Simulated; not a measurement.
TaS$_{2}$:
Space group P-3m1 (No. 164); a = 3.2913 Å, b = 3.2913 Å, c = 5.7237 Å, α = 90.00°, β = 90.00°, γ = 120.00°

```
atom  site  symmetry       x       y       z
----  ----  --------  ------  ------  ------
Ta      1a      -3m.  0.0000  0.0000  0.0000
S       2d       3m.  0.3333  0.6667  0.2685
```

Relaxed at zero pressure with LDA in a plane-wave PAW code.

Problem. The volume is raised by 9 % and shape and atoms relax at that volume. What pressure results, and how do the axes share the change?

Solution. -2.2 GPa; a 0.9 %, b 0.9 %, c 7.0 %; the energy rises by 14 meV/atom.

Problem. Give the new structure.

Solution. 
Space group P-3m1 (No. 164); a = b = 3.322 Å, c = 6.126 Å, α = β = 90.00°, γ = 120.00°

```tsv
atom	site	symmetry	x	y	z
Ta	1a	-3m.	0.0000	0.0000	0.0000
S	2d	3m.	0.3333	0.6667	0.2494
```

The phase is kept; no other phase was compared at this pressure.

This is a known high-temperature phase of the composition, computed here at zero pressure and temperature. The cell was relaxed with LDA under the symmetry of its start; whether a distortion lowers the energy is not shown. The run is not spin-polarised. A crystal of weakly bound layers computed without a dispersion correction: the cell and the soft elastic constants depend strongly on that. Scalar-relativistic: spin–orbit coupling is off unless named, which matters more the heavier the elements.

Potentials: the earlier of the program's two PAW sets. The files were generated under PBE; for other functionals the program regenerates the frozen cores, and for LDA and PBEsol the local potential too.
